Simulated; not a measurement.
SrO in space group P6_3/mmc (No. 194; Sr on 2d, O on 2c) at seven volumes, DFT-r²SCAN with PAW potentials, shape and atoms relaxed at each. One row is withheld.

| V (Å³/atom) | P (GPa) | gap on the k-mesh (eV) |
|---|---|---|
| 18.481 | 8.68 | 3.36 |
| 19.090 | 5.31 | 3.24 |
| 19.699 | 2.44 | 3.14 |
| 20.308 | 0.00 | 3.03 |
| 20.918 | ? | ? |
| 21.527 | -3.85 | 2.84 |
| 22.136 | -5.36 | 2.74 |

Problem. Fit the shown pressures and predict the withheld one.

Solution. P = (3/2)B₀(x^(7/2) − x^(5/2))[1 + (3/4)(B′ − 4)(x − 1)] with x = (V₀/V)^(2/3). Least squares on the six rows gives V₀ = 20.308 Å³/atom, B₀ = 75.0 GPa, B′ = 4.34. At V = 20.918, x = 0.9805 and P = -2.08 GPa. The run itself gave -2.08 GPa.

Problem. Do the same for the gap.

Solution. A parabola in y = ln(V/V₀) gives E_g = 3.03 + (-3.4)y + (0)y² eV; at y = 0.0296 that is 2.93 eV. The run gave 2.93 eV.

The first step of the workflow began from a Materials Project structure, measured or hypothetical; the Crystallography Open Database copy checked does not list it. It is not the phase usual at ambient conditions (space group No. 225). The cell was relaxed with r²SCAN under the symmetry of its start; phonons on a q-mesh show no instability. Spin–orbit coupling is left out wherever it is not named.

Potentials: the later of the program's two PAW sets.
